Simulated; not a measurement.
BiSb and its competing phases

Theory: DFT PBE, scalar-relativistic, plane waves, PAW. Settings: cutoff 420 eV, Γ-centred meshes spaced at most about 0.3 Å⁻¹, and about 0.25 Å⁻¹ or finer for metals (2π included), Gaussian smearing. No spin polarisation.

Energies over the elements count from the elements' standard structures at the same level, with no fitted energy shifts.

Temperature and zero-point effects are left out. Spin–orbit coupling, which can matter for Bi and Sb, is left out.

The competitors are the elements and 2 reference phases of this chemical system (from databases or known types: Bi3Sb, BiSb), relaxed at the same level; other known phases may be missing.

The candidate was reached from: ordered superstructure of fcc, changed on relaxing.

Space group Pm-3m (No. 221). a = 3.889 Å, b = 3.889 Å, c = 3.889 Å, α = 90.00°, β = 90.00°, γ = 90.00°
```tsv
atom	site	symmetry	x	y	z
Sb	1a	m-3m	0.0000	0.0000	0.0000
Bi	1b	m-3m	0.5000	0.5000	0.5000
```

Question: Where does it stand against these competitors?

Answer: Not the lowest form: another structure of the same formula lies lower. Its formation energy is 0.176 eV/atom. The lowest competing phase at this composition is this:

```csv
phase,space group,source,share of atoms,ΔE_f (eV/atom)
BiSb,R3m (No. 160),Materials Project,1.0000,-0.008
```

The candidate lies 184 meV/atom above this phase. The candidate matches no cell in the subsets of the Crystallography Open Database and the Materials Project at hand. It is metastable at best. Whether it is a true minimum wasn't tested by phonons. It has the caesium chloride type.
